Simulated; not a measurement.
An input:

Input:
```yaml
crystal:
  lattice:
    - [0.0, 3.0686093861, 3.0686093861]
    - [3.0686093861, 0.0, 3.0686093861]
    - [3.0686093861, 3.0686093861, 0.0]
  atoms:
    - { symbol: Ba, position: [0.0, 0.0, 0.0] }
    - { symbol: F, position: [0.25, 0.25, 0.25] }
    - { symbol: F, position: [0.75, 0.75, 0.75] }
kpoints:
  mp_grid: { grid: [7, 7, 7] }
basis: { xc_grid: 2 }
hamiltonian:
  xc: pbesol
  pseudopotentials: { paw: { folder: ./paw }, kind: paw }
scf:
  occupations: { method: fixed }
output:
  optics: { e_range: [0.0, 15.0], de: 0.05, sigma: 0.1, bands: { spectra_wanted_up_to: 12 eV } }
```

How many symmetry operations and irreducible k-points will the run report?

48 operations, 20 of 343 k-points.

With a cutoff of 420 eV, how many plane waves at Γ?

1139.

It took about 9 core-seconds (a rough figure) on shared server cores.

Space group Fm-3m (fluorite). The PBEsol relaxation kept the symmetry of its start. Scalar-relativistic: spin–orbit coupling is off unless named, which matters more the heavier the elements.

Potentials: the earlier of the program's two PAW sets. The files were generated under PBE; for other functionals the program regenerates the frozen cores, and for LDA and PBEsol the local potential too.

The program is a plane-wave DFT code.
